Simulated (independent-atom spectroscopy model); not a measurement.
Calculated: angle-resolved photoelectron peak ratio of a uniform film on a substrate, with effective attenuation lengths from TPP-2M inelastic mean free paths (nominal band gaps) corrected for elastic scattering by the single-scattering albedo, Dirac-Hartree-Slater cross sections, magic-angle geometry in the dipole approximation. Angles are from the surface normal. Film CuO (6.13 g/cm³) on Si (2.33 g/cm³), photon energy 1486.7 eV, peaks Cu 2p3/2 (film) and Si 2s (substrate).

Attenuation lengths: 0.946 nm for the film peak in the film, 1.98 nm for the substrate peak in the film and 2.75 nm in the substrate.

Question: The model is R = R∞·[1 − exp(−d/(L_f cos θ))]/exp(−d/(L_s cos θ)), with L_f and L_s the lengths of the film and substrate peaks in the film, and R∞ = 5.563 the ratio of the two bulk signals. How thick is the film?

```csv
emission angle (°),film/substrate ratio
0,2.35
10,2.38
20,2.50
30,2.71
40,3.07
45,3.33
50,3.67
55,4.13
```

Answer: d = 0.40 nm. At normal emission 1 − exp(−d/L_f) = 0.345 and exp(−d/L_s) = 0.817, which gives R ≈ 2.35.
